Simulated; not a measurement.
BaS:
```xyz
2
Lattice="0.0000 3.1659 3.1659 3.1659 0.0000 3.1659 3.1659 3.1659 0.0000" Properties=species:S:1:pos:R:3 pbc="T T T"
Ba     0.0000     0.0000     0.0000
S      3.1659     3.1659     3.1659
```

This is the PBEsol-relaxed structure.

Q: All from PBEsol in a plane-wave PAW code, unless another level is named. Estimate the Born charges (a third of the trace).

A: Ba +2.62, S -2.62 e.

Q: Next, the electronic dielectric constant ε∞ (DFPT)?

A: 4.99.

Space group Fm-3m (rock salt). The cell was relaxed with PBEsol under the symmetry of its start. Scalar-relativistic: spin–orbit coupling is off unless named, which matters more the heavier the elements.

Potentials: the later of the program's two PAW sets.
